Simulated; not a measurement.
CsCl-type PaZn

Method: PBEsol, scalar-relativistic; collinear spin; PAW, 420 eV, 10×10×10 k-mesh, Gaussian smearing of 0.05 eV; PAW files: the program's generated set soft_2.

```
Pa Zn
1.0
     3.45107    0.00000    0.00000
     0.00000    3.45107    0.00000
     0.00000    0.00000    3.45107
Pa Zn
1 1
Direct
  0.00000 0.00000 0.00000
  0.50000 0.50000 0.50000
```

This is a trial structure made by placing the elements on a prototype's sites, so it needn't be the stable form.

Magnetic state: non-magnetic, site spin moments none.

The cell above was scaled in volume, its shape and atoms being fixed by the lattice's symmetry. Energies are counted from the cell above.

```csv
V (Å³/atom),ΔE (meV/atom),P (GPa),largest moment (μB)
19.73,10.5,4.4,0.00
20.14,2.4,2.1,0.00
20.55,0.0,0.0,0.00
20.96,2.7,-1.9,0.00
21.37,9.6,-3.4,0.30
```

Q: Can a bulk modulus be trusted from these points?

A: No. The site moments jump between neighbouring points, so the points belong to different magnetic states and not to one curve.

The magnetic state changes along the curve.

Scalar-relativistic only: spin–orbit splittings of the heavy atoms' levels are missing. The run wasn't fully tested for a lower electronic state. The starting moments died out; a magnetic state reached from other starts isn't excluded. The run is a metal.

Timing: 5 of the runs behind this (inputs of 2 atoms) took 4.8 to 10 s of wall time each (median 8.5 s), on 4 threads (processor not recorded). The program was a development build.
